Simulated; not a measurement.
**Two-dimensional BN, first-principles data**

BN:
```xyz
12
Lattice="4.5196 0.0000 0.0000 0.0000 7.6211 0.0000 0.0000 0.0000 26.0000" Properties=species:S:1:pos:R:3 pbc="T T F"
B      3.8807     4.5327    13.0000
N      3.0747     5.7158    13.0000
B      3.8807     6.8990    13.0000
N      0.8323     6.9071    13.0000
B      1.6208     5.7158    13.0000
N      0.8323     4.5246    13.0000
N      3.6874     0.7140    13.0000
B      2.8988     1.9053    13.0000
N      3.6874     3.0965    13.0000
B      0.6389     3.0884    13.0000
N      1.4450     1.9053    13.0000
B      0.6389     0.7221    13.0000
```
The layer is periodic in x and y and isolated along z.

Method: r²SCAN+D4 in a plane-wave PAW code. Lattice and atoms are relaxed at this level; other levels are named.

**Structure**

```yaml
In-plane lattice: a = 4.520 Å, b = 7.621 Å
distance_between_the_outermost_nuclei: 0.00 Å
```

**Electronic structure**

```yaml
band_gap: 3.84 eV (direct)
valence_band_maximum: at Γ
conduction_band_minimum: at Γ
Ionisation potential (Kohn–Sham): 5.69 eV
Electron affinity (Kohn–Sham): 1.84 eV
Electron effective mass, in the valley at Γ: 0.76 along x, 0.39 along y (mₑ)
Hole effective mass, in the valley at Γ: 2.8 along x, 0.44 along y (mₑ)
HSE06 gap on the r²SCAN+D4 cell: 4.53 eV
HSE06 ionisation potential: 6.23 eV
```

**Charges**

```yaml
bader_charges: B +2.30 to +2.32, N -2.33 to -2.30 e
```

Space group Pmma (biphenylene network-type). The layer was typed in or built on a layer type; whether it exists free-standing was not checked. It is flat by the symmetry kept. The cell was relaxed with r²SCAN+D4 under the symmetry of its start; its stability against distortions is not shown here.

Potentials: the later of the program's two PAW sets.
